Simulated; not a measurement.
The relaxed structure here is a generated cell of Mo2C: the first start was made by placing the elements on the sites of a structure type, and the end was not matched to a known phase here, so it may be hypothetical.

The end point of a relaxation of Mo₂C. The numbers are results of PBEsol (plane waves to 420 eV, PAW, scalar-relativistic), not measurements.

```
CELL_PARAMETERS angstrom
      2.85625     0.00000     0.00000
     -1.42812     2.47358     0.00000
      0.00000     0.00000    10.34142
ATOMIC_POSITIONS crystal
  C  0.33333 0.66667 0.25000
  C  0.66667 0.33333 0.75000
  Mo 0.33333 0.66667 0.61617
  Mo 0.66667 0.33333 0.11617
  Mo 0.66667 0.33333 0.38383
  Mo 0.33333 0.66667 0.88383
```

Q: Determine the symmetry and give the standard cell with its independent sites.

A: Space group P6₃/mmc (No. 194); a = 2.856 Å, b = 2.856 Å, c = 10.341 Å, α = 90.00°, β = 90.00°, γ = 120.00°

| atom | site | symmetry | x | y | z |
|---|---|---|---|---|---|
| C | 2c | -6m2 | 0.3333 | 0.6667 | 0.2500 |
| Mo | 4f | 3m. | 0.6667 | 0.3333 | 0.1162 |

This is the AFLOW prototype AB2_hP6_194_c_f (C7, as in MoS2).

Q: Give the shortest distances between elements (the closest pairs, up to four, under 3.6 Å).

A: C–Mo 2.15 Å; Mo–Mo 2.77 Å; C–C 2.86 Å.

The volume per atom is 12.18 Å³ and the band gap comes out as zero (metallic). The density of states at the Fermi level is about 0.64 states/eV/atom (0.05 eV Fermi–Dirac broadening, 19×19×5 k-mesh).

No spin polarisation in the result.

The run could not lose the symmetry of its start: the end is stationary, and may be a saddle point rather than a minimum.
